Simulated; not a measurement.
BaS:
```yaml
crystal:
  lattice:
    - [5.25607, 0.00000, 0.00000]
    - [-2.62804, 4.55189, 0.00000]
    - [0.00000, 0.00000, 33.00000]
  atoms:
    - { symbol: Ba, position: [0.33333, 0.66667, 0.45264] }
    - { symbol: S, position: [0.66667, 0.33333, 0.45431] }
    - { symbol: S, position: [0.33333, 0.66667, 0.54569] }
    - { symbol: Ba, position: [0.66667, 0.33333, 0.54736] }
```
The layer is periodic in x and y and isolated along z.

Relaxed with r²SCAN+D4.

Task: All from plane-wave PAW r²SCAN+D4, unless another level is named. Give the hole effective mass with spin–orbit coupling, in the valley at K.

Result: 1.4 mₑ.

Task: Give the ionisation potential (Kohn–Sham).

Result: 4.28 eV.

Task: What about the band gap?

Result: 3.24 eV (indirect).

Space group P-3m1. The layer was typed in or built on a layer type; whether it exists free-standing was not checked. The cell was relaxed with r²SCAN+D4 under the symmetry of its start; whether a distortion lowers the energy is not shown. Scalar-relativistic: spin–orbit coupling is off unless named, which matters more the heavier the elements.

Potentials: the later of the program's two PAW sets.
